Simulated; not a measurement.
Input:

Input:
```yaml
crystal:
  lattice:
    - [2.0326942138, -10.7484458801, 0.0]
    - [2.0326942138, 10.7484458801, 0.0]
    - [0.0, 0.0, 4.088588785]
  atoms:
    - { symbol: Y, position: [0.8314800017, 0.1685199983, 0.5] }
    - { symbol: Y, position: [0.1685199983, 0.8314800017, 0.5] }
    - { symbol: Ni, position: [0.609929426, 0.390070574, 0.0] }
    - { symbol: Ni, position: [0.390070574, 0.609929426, 0.0] }
    - { symbol: Ge, position: [0.0573020285, 0.9426979715, 0.0] }
    - { symbol: Ge, position: [0.9426979715, 0.0573020285, 0.0] }
    - { symbol: Ge, position: [0.2838896353, 0.7161103647, 0.0] }
    - { symbol: Ge, position: [0.7161103647, 0.2838896353, 0.0] }
    - { symbol: Ge, position: [0.4427565345, 0.5572434655, 0.5] }
    - { symbol: Ge, position: [0.5572434655, 0.4427565345, 0.5] }
kpoints:
  mp_grid: { grid: [10, 10, 10] }
hamiltonian:
  xc: r2scan
  pseudopotentials: { kind: paw }
scf:
  occupations: { method: gaussian, width: 0.05 }
relax:
  f_tol: 0.01
  max_steps: 60
  cell: { stress_tol: 0.015 }
output: { eigenvalues: true }
```

Output (shortened):

```
basis.fft_grid_basis auto: the FFT boxes are laid along the combinations [[1, 1, 0], [0, 1, 0], [0, 0, 1]] of the cell's own vectors, 4.065, 10.939 and 4.089 Å …
Pseudopotential: Y, paw, valence charge 11
Pseudopotential: Ni, paw, valence charge 18
Pseudopotential: Ge, paw, valence charge 14
Functional definition: r2SCAN
Crystal: 10 atoms, lattice volume = 178.657 Å³
Basis set: ecut = 500 eV, 4563 PW (Γ), FFT grids on a1+a2, a2, a3, exchange–correlation on 120×320×120 points (64 copies of the dense FFT grid, shifted against one another)
Bands: 86, of which v1, the nominal top of the filled ones, is band 71 counted from 1 (70 counted from 0)
Symmetry: 8 space group operations
Space group: Cmmm (ITA 65), of the structure as read, at distance tolerance 5.6e-5 Å
k-points: 186 of 1000
SCF 1 converged in 12 iterations: F = -45233.570828 eV  dr2 = 1.47e-8
relax step   1: F+E_penalty+E_count = -45233.57082830 eV  Δ(F+E_penalty+E_count) = +0.000e0 eV  max|allowed force component| = 9.058e-2 eV/Å  Δτ_max = 0.0000 Å  P = -0.022 GPa  Ω = 178.657 Å³  (12 SCF iters, dr2 threshold 1.00e-7 eV, accepted)
Crystal: 10 atoms, lattice volume = 178.529 Å³
Basis set: ecut = 500 eV, 4551 PW (Γ), FFT grids on a1+a2, a2, a3, exchange–correlation on 120×320×120 points (64 copies of the dense FFT grid, shifted against one another)
SCF 2 converged in 9 iterations: F = -45233.571751 eV  dr2 = 3.38e-7
relax step   2: F+E_penalty+E_count = -45233.57175060 eV  Δ(F+E_penalty+E_count) = -9.223e-4 eV  max|allowed force component| = 6.863e-2 eV/Å  Δτ_max = 0.0181 Å  P = +0.033 GPa  Ω = 178.529 Å³  energy of the carried Pulay correction = +6.153e-5 eV  (9 SCF …
Crystal: 10 atoms, lattice volume = 178.569 Å³
the search or the solves at the SCF's close seem to have found levels that the self-consistency loop had missed (the run counts 1) …
SCF 3 converged in 9 iterations: F = -45233.572734 eV  dr2 = 1.39e-7
relax step   3: F+E_penalty+E_count = -45233.57273404 eV  Δ(F+E_penalty+E_count) = -9.834e-4 eV  max|allowed force component| = 1.139e-2 eV/Å  Δτ_max = 0.0108 Å  P = +0.005 GPa  Ω = 178.569 Å³  energy of the carried Pulay correction = +4.246e-5 eV  (9 SCF …
Crystal: 10 atoms, lattice volume = 178.579 Å³
SCF 4 converged in 7 iterations: F = -45233.572741 eV  dr2 = 4.48e-9
relax step   4: F+E_penalty+E_count = -45233.57274132 eV  Δ(F+E_penalty+E_count) = -7.277e-6 eV  max|allowed force component| = 4.545e-3 eV/Å  Δτ_max = 0.0004 Å  P =  0.000 GPa  Ω = 178.579 Å³  energy of the carried Pulay correction = +3.778e-5 eV  (7 SCF …
Crystal: 10 atoms, lattice volume = 178.579 Å³
SCF 5 converged in 8 iterations: F = -45233.572707 eV  dr2 = 4.62e-12
relax step   5: F+E_penalty+E_count = -45233.57270663 eV  Δ(F+E_penalty+E_count) = +3.469e-5 eV  max|allowed force component| = 4.541e-3 eV/Å  Δτ_max = 0.0000 Å  P =  0.000 GPa  Ω = 178.579 Å³  stress off target by 4.36e-3 GPa  SCF on the basis re-selected at …
SCF converged after 8 iterations
Free energy (F): -45233.572707 eV
Harris-Foulkes:  -45233.572707 eV  (|F-HF|=3.64e-11)
Internal energy: -45233.570021 eV  (E = F + TS)
E sigma→0 (E₀):  -45233.571364 eV
Entropy (-TS):   -0.002686 eV (-0.269 meV/atom)
Fermi energy:    12.890091 eV
--- Per-component energies (eV) ---
  E_band       = -1586.960670
  E_kinetic    = 1852.961967
  E_local      = -24516.030755  (includes V_loc(G=0)·N_el)
  E_nonlocal   = 3900.374557
  E_hartree    = 10693.469159
  E_xc         = -915.575031
  E_vxc        = -1096.977998  (∫ρ·V_xc dr)
  E_paw        = -21179.485977  (= ΣΔE_a)
  E_vpaw       = -3179.750772  (= ΣTr[D̂ρ^β])
  E_aug_tail   = 0.000558  (compensation charges beyond the density's cutoff)
  E_vtau       = 65.523287  (kinetic-family band-sum trace: ∫τ·v_τ [+ j·A + Jᵃ·Aᵃ] dr)
  E_ewald      = -15061.861860
  E_core_change = -7.422639  (= ΣΔE_core)
  E_smearing   = -0.002686  (= −TS)
  E_closure    = 0.000000  (closes the sum)
  Σ components = -45233.572707   (vs F -45233.572707, Δ=0.00e0)
--- Forces (eV/Å), atoms counted from 1 ---
  atom   1  Y      0.00000000    -0.00037568     0.00000000
  atom   2  Y      0.00000000     0.00037568     0.00000000
  atom   3  Ni     0.00000000     0.00288986     0.00000000
  atom   4  Ni     0.00000000    -0.00288986     0.00000000
  atom   5  Ge     0.00000000     0.00213429     0.00000000
  atom   6  Ge     0.00000000    -0.00213429     0.00000000
  atom   7  Ge     0.00000000     0.00454056     0.00000000
  atom   8  Ge     0.00000000    -0.00454056     0.00000000
  atom   9  Ge     0.00000000     0.00287611     0.00000000
  atom  10  Ge     0.00000000    -0.00287611     0.00000000
  max |Σ_I F_I| component: 6.94e-18 eV/Å
--- Stress (GPa, compression-positive) ---
        0.001434       0.000000       0.000000
        0.000000       0.001874       0.000000
        0.000000       0.000000      -0.004361
  P = ⅓ Tr σ = -0.0004 GPa (-0.004 kbar)
--- Band table (eV; the first three rows and the last of 186) ---
  k-point 0: bands = ["-94.3016", "-94.3016", "-53.2769", "-53.2769", "-53.2528", "-53.2528", "-53.1763", "-53.1763", "-31.4174", "-31.4121", "-12.5462", "-12.5346", "-12.5189", "-12.4850", "-12.4791", "-12.4778", "-12.4680", "-12.4658", "-12.4029", …
  k-point 1: bands = ["-94.3016", "-94.3016", "-53.2769", "-53.2769", "-53.2528", "-53.2528", "-53.1763", "-53.1763", "-31.4170", "-31.4116", "-12.5443", "-12.5297", "-12.5142", "-12.4829", "-12.4785", "-12.4764", "-12.4673", "-12.4648", "-12.4044", …
  k-point 2: bands = ["-94.3016", "-94.3016", "-53.2769", "-53.2769", "-53.2529", "-53.2529", "-53.1763", "-53.1763", "-31.4157", "-31.4104", "-12.5391", "-12.5153", "-12.5004", "-12.4848", "-12.4728", "-12.4687", "-12.4652", "-12.4620", "-12.4086", …
  k-point 185: bands = ["-94.3016", "-94.3016", "-53.2769", "-53.2769", "-53.2530", "-53.2530", "-53.1763", "-53.1763", "-31.4125", "-31.4074", "-12.5125", "-12.5090", "-12.4572", "-12.4532", "-12.4314", "-12.4309", "-12.4289", "-12.4286", "-12.4275", …
--- Relaxed structure (4 steps of the walk, 4 accepted, 1 SCFs on fresh bases) ---
  F+E_penalty+E_count = -45233.57270663 eV   max|allowed force component| = 4.541e-3 eV/Å   (the final SCF, on the basis selected at the relaxed cell)
  cell:  # Å, volume = 178.5788 Å³
    - [2.038157246755513, -10.735959218045824, 0.0]
    - [2.038157246755513, 10.735959218045824, 0.0]
    - [0.0, 0.0, 4.080574337445484]
  atoms:
    - { symbol: Y, position: [0.8311484634949237, 0.16885153650507634, 0.5000000000000001] }
    - { symbol: Y, position: [0.16885153650507634, 0.8311484634949237, 0.5000000000000001] }
    - { symbol: Ni, position: [0.60999037513391, 0.39000962486609003, 0.0] }
    - { symbol: Ni, position: [0.39000962486609003, 0.60999037513391, 0.0] }
    - { symbol: Ge, position: [0.057432040714892496, 0.9425679592851075, 0.0] }
    - { symbol: Ge, position: [0.9425679592851075, 0.057432040714892496, 0.0] }
    - { symbol: Ge, position: [0.28358059832293836, 0.7164194016770616, 0.0] }
    - { symbol: Ge, position: [0.7164194016770616, 0.28358059832293836, 0.0] }
    - { symbol: Ge, position: [0.4427467167465793, 0.5572532832534207, 0.5000000000000001] }
    - { symbol: Ge, position: [0.5572532832534207, 0.4427467167465793, 0.5000000000000001] }
```

Cost: roughly 18 core-minutes on shared cores.

The first step of the workflow began from a Materials Project structure, measured or hypothetical; the Crystallography Open Database copy checked does not list it. Its standing as an ambient phase is unchecked. The cell was relaxed with r²SCAN under the symmetry of its start; whether a distortion lowers the energy is not shown. No spin polarisation was allowed. Spin–orbit coupling is left out wherever it is not named.

Potentials: the later of the program's two PAW sets.

The program is a plane-wave DFT code.
